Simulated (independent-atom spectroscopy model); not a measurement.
## Na₂Se₂O₇: X-ray fluorescence

Material: Na₂Se₂O₇, density 3.444 g/cm³ (from a DFT-relaxed cell). Simulated primary fluorescence of a thick homogeneous sample (Sherman equation, xraylib cascade cross sections); no secondary enhancement or detector response. Only a fixed set of main lines is modelled (Kα, Kβ; from Sc Lℓ, Lη, Lα, Lβ1-4,6,15, Lγ1-3; from Gd Mα and Mβ, which are rough), and Siegbahn partners within 80 eV are merged at their weighted mean. Lines under 1 keV or 0.3 % are left out.

Input settings:

```yaml
task: "xrf"
elements: ["Na", "Se", "O"]
counts: [2, 2, 7]
density: 3.444   # g/cm^3
photon_energy: 59.54   # keV
incidence_angle: 90   # deg
take_off_angle: 30   # deg
```

Conditions: 59.54 keV photons, incidence 90°, take-off 30° from the surface.

```
energy (keV)  assignment  relative intensity  depth (μm)
      11.208    Se Kα1,2               100.0          73
      12.494    Se Kβ1,3                20.0          97
      12.652      Se Kβ2                 1.1         100
```

The depth is the 1/e sampling depth of each line in this geometry.

No peak is listed for Na, O: its lines are not excited, lie outside the range or fall under the cut.
